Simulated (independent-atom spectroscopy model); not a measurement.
## NaCaMg₁₄: core-loss edges

Material: NaCaMg₁₄, density 1.714 g/cm³ (from a DFT-relaxed cell). Simulated for a thin specimen: atoms × partial cross section (first Born approximation, Dirac-Hartree-Slater continuum), single scattering, no white lines or giant resonances. Listed are K, p, d and f edges from 35 to 3200 eV; where a pair is split by more than 0.35 of the window only the lower edge is given, and overlap of windows is ignored.

Input settings:

```yaml
task: "eels"
elements: ["Na", "Ca", "Mg"]
counts: [1, 1, 14]
density: 1.714   # g/cm^3
beam_energy: 100   # keV
collection_angle: 10   # mrad
window: 50   # eV
```

Conditions: 100 keV beam, collection semi-angle 10 mrad, window 50 eV.

| edge (eV) | assignment | relative intensity | cross section (b) |
| --- | --- | --- | --- |
| 49 | Mg L2,3 | 100.0 | 175000 |
| 346 | Ca L2,3 | 0.31 | 7680 |
| 1303 | Mg K | 0.036 | 63.0 |

No peak is listed for Na: its lines are not excited, lie outside the range or fall under the cut.
